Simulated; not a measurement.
GdGe (CrB-type structure)

The computed numbers are results of PBE+U (U_eff = 6 eV on Gd 4f), scalar-relativistic (collinear spin) in a plane-wave PAW code at 420 eV, Γ-centred 8×8×8 mesh, 0.05 eV Gaussian smearing; PAW files: the program's generated set soft_2.

```
Gd Ge
1.0
     2.16424   -5.44889    0.00000
     2.16424    5.44889    0.00000
     0.00000    0.00000    4.02186
Gd Ge
2 2
Direct
  0.86054 0.13946 0.25000
  0.13946 0.86054 0.75000
  0.58228 0.41772 0.25000
  0.41772 0.58228 0.75000
```

The start was a prototype's sites filled with these elements, not a measured cell.

The geometry is fixed. Moments are started on Gd in several ways. Signs follow the order of those atoms.

Q: Rank the starts by the energy at which they end, lowest first (meV/atom from the last run of the relaxation).
A. antiferromagnetic in the cell, signs +-
B. no spin polarisation
C. ferromagnetic

A: C (0.0), A (6.4), B (4363.1).

```
                                  start  largest typed moment (μB)  ΔE (meV/atom)  gap on the mesh (eV)  P (GPa)  final spin moments (μB)
                          ferromagnetic                      7.87*            0.0                 metal      0.0                  Gd 7.16
                   no spin polarisation                       0.00         4363.1                 metal      6.9                     none
antiferromagnetic in the cell, signs +-                      7.00*            6.4                 metal      0.0           Gd 7.11, -7.11
```

A star marks runs that didn't start from the typed moments alone: they went on from the state of an earlier run.

One antiparallel order alone stands against the parallel one, so the ranking is far from complete.

The atoms aren't at rest in: no spin polarisation (forces up to 1.05 eV/Å); antiferromagnetic in the cell, signs +- (forces up to 0.12 eV/Å), so relaxing would lower these rows.

The row without spin polarisation prices the pairing of the open shell's electrons, in one of several fillings that the shell can take under U, not a magnetic ordering energy.

Only orders that fit these small cells were tried, so the real crystal's order may be another.

These numbers lack spin–orbit coupling. Site moments are of spin, integrated over atomic spheres.

Time and hardware: 4 of the runs behind this (inputs of 4 atoms) took 81 s to 2.7 min of wall time each, on 2 threads of Arm Neoverse V2. Of these: PBE+U single point (2 runs), 81 to 84 s each; PBE+U fixed-volume relaxation, 1.9 min. Launch command: `dft run input.yaml --threads 2 --pin off --max-ram 2662MiB --backend cpu --events-out ev --progress --plain --runs-dir out`. Each time covers all that its run computed. The hosts were shared, and the program was a development build.
